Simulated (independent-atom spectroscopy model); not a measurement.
# X-ray reflectivity of ZnO / GaAs

Simulated: specular X-ray reflectivity by Parratt recursion with Névot-Croce roughness and Henke factors; no beam divergence or background; θ is the grazing angle of incidence, not 2θ. Photon energy 8047.8 eV; layers from the top.

| layer | density (g/cm³) | thickness (nm) | roughness of its top (nm) |
| --- | --- | --- | --- |
| ZnO | 5.23 | 4.07 | 0.91 |
| GaAs | 5.32 | substrate | 1 |

(θ (°), log₁₀ R): (0.100, -0.01), (0.150, -0.01), (0.200, -0.02), (0.250, -0.03), (0.300, -0.09), (0.350, -0.89), (0.400, -1.32), (0.450, -1.65), (0.500, -1.92), (0.550, -2.16), (0.600, -2.39), (0.650, -2.60), (0.700, -2.80), (0.750, -2.99), (0.800, -3.18), (0.850, -3.36), (0.900, -3.54), (0.950, -3.72), (1.000, -3.89), (1.050, -4.05), (1.100, -4.21), (1.150, -4.37), (1.200, -4.53), (1.250, -4.69), (1.300, -4.85), (1.350, -5.00), (1.400, -5.16), (1.450, -5.32), (1.500, -5.49), (1.550, -5.65), (1.600, -5.82), (1.650, -6.00), (1.700, -6.18), (1.750, -6.36), (1.800, -6.54), (1.850, -6.73), (1.900, -6.91), (1.950, -7.10), (2.000, -7.30), (2.050, -7.49), (2.100, -7.68), (2.150, -7.88), (2.200, -8.08), (2.250, -8.28), (2.300, -8.48), (2.350, -8.68), (2.400, -8.89)

The reflectivity stays below one half from 0.35° on. Away from its ends the grid shows no minima deeper than 0.02 in log₁₀ R, and log₁₀ R is -8.9 at 2.4°.
